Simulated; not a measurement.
**From formation energies to a reaction energy: Sn3Ru**

The calculation used DFT PBE, scalar-relativistic, plane waves, PAW. Settings: cutoff 420 eV, Γ-centred meshes spaced at most about 0.3 Å⁻¹, and about 0.25 Å⁻¹ or finer for metals (2π included), Gaussian smearing. Spin is collinear in cells that carry moments; the others ran without spin or lost their moments.

The zero of energy is the elements' standard structures at the same level; no fitted shifts are applied. The references include grey tin.

All energies are static (0 K, no zero-point motion). Another magnetic order may lie lower.

A trial structure of Sn3Ru (reached from: random cell; relaxed: space group Pm-3m (No. 221), a = 5.160 Å) has a formation energy of 0.323 eV/atom. At its composition the lowest mixture among the elements and 4 reference phases computed alike (others may be missing) consists of these:

```tsv
phase	source	ΔE_f (eV/atom)
Sn (solid)	element	0.000
Sn7Ru3 (Im-3m)	Materials Project	-0.181
```

Task: Write the balanced decomposition and find its energy per atom, per formula unit and per mole of formula units.

Result: Balancing Sn and Ru gives 3 Sn3Ru → 2 Sn + Sn7Ru3. The left side holds 12 atoms, and the products take 2/12 (Sn) and 10/12 (Sn7Ru3) of them. The mixture therefore lies at 2/12 × (0.000) + 10/12 × (-0.181) = -0.151 eV/atom. The reaction energy is -0.151 − (0.323) = -0.474 eV/atom. Times 4 atoms that is -1.896 eV per Sn3Ru, and times 96.485 it is -183 kJ per mole of Sn3Ru. Decomposition is downhill, so the trial structure is unstable against this mixture.
